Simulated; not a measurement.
With plane-wave PAW r²SCAN+D4, PbI2 in the trigonal phase (R-3m; Pb on 3a, Pb on 3b, I on 6c, I on 6c) relaxes to a = 4.594 Å, c = 42.851 Å. Pb on 3a has 6 nearest neighbours from 3.25 Å (octahedral); Pb on 3b has 6 nearest neighbours from 3.25 Å (octahedral); I on 6c has 3 nearest neighbours from 3.25 Å (trigonal pyramidal); I on 6c has 3 nearest neighbours from 3.25 Å (trigonal pyramidal). Its formation energy from the elements is -0.75 eV/atom, with no fitted shifts.

It is gapped at this level: 2.68 eV (direct). The valence maximum lies at Γ and the conduction minimum at Γ. HSE06 on the same cell gives 3.00 eV. Gap from r²SCAN+D4 with spin–orbit coupling: 1.81 eV. The electron mass is 0.26, 0.26, 1.8 mₑ (principal values). The hole mass is 0.65, 2.0, 2.0 mₑ (principal values).

The bulk modulus is 11.2 GPa. The relaxed-ion elastic constants in GPa are C11 = 25.2, C12 = 8.9, C13 = 7.2, C14 = -1.3, C33 = 15.3, C44 = 4.8. The elastic constants imply a Debye temperature near 95.9 K. Bader charges are Pb +1.01, I -0.50 e.

The first step of the workflow began from a Materials Project structure, measured or hypothetical; the Crystallography Open Database files this formula in space group No. 166, but the cells were not matched. It is not the phase usual at ambient conditions (space group No. 164). Symmetry was held in the r²SCAN+D4 relaxation; whether a distortion lowers the energy is not shown. The references are the lowest solids computed at this level, not always the standard phases. Scalar-relativistic: spin–orbit coupling is off unless named, which matters more the heavier the elements.

Potentials: the later of the program's two PAW sets.
